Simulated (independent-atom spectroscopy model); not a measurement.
Line intensities are computed for a thin foil, without absorption or detector efficiency. Only a fixed set of main lines is modelled (Kα, Kβ; from Sc Lℓ, Lη, Lα, Lβ1-4,6,15, Lγ1-3; from Gd Mα and Mβ, which are rough), and Siegbahn partners within 80 eV are merged at their weighted mean. Lines under 0.5 % are left out. Conditions: 200 keV beam, spectrum up to 10 keV.

Question: Which composition gives this spectrum?

```
energy (keV)  relative intensity
       1.348                39.8
       1.388                14.1
       3.335                 3.8
       3.606                 1.3
       3.768               100.0
       4.029                45.1
       4.101                18.5
       4.173                0.79
       4.302                13.3
       4.572                 6.1
       4.829                 3.9
       5.943                 1.5
       6.716                34.9
       7.471                 2.9
       7.526                15.4
       7.653                 4.1
       7.910                 5.9
       8.757                 2.7
       9.072                 1.7
```

In this model the signal per atom, relative to the largest, is 1.00 for the peak at 1.348, 0.838 for the peak at 3.768.

A. Ho₂Te₃
B. Ho₂Te
C. HoTe₃
D. HoTe

Answer: C. Assignments: 1.348 Ho Mα1,2, 1.388 Ho Mβ, 3.335 Te Lℓ, 3.606 Te Lη, 3.768 Te Lα1,2, 4.029 Te Lβ1, 4.101 Te Lβ3,4, 4.173 Te Lβ6, 4.302 Te Lβ2,15, 4.572 Te Lγ1, 4.829 Te Lγ2,3, 5.943 Ho Lℓ, 6.716 Ho Lα1,2, 7.471 Ho Lβ4, 7.526 Ho Lβ1, 7.653 Ho Lβ3, 7.910 Ho Lβ2,15, 8.757 Ho Lγ1, 9.072 Ho Lγ2,3. Intensity over signal per atom gives Ho 39.8/1.00 ≈ 40, Te 100.0/0.838 ≈ 120, in the ratio 1 : 3.
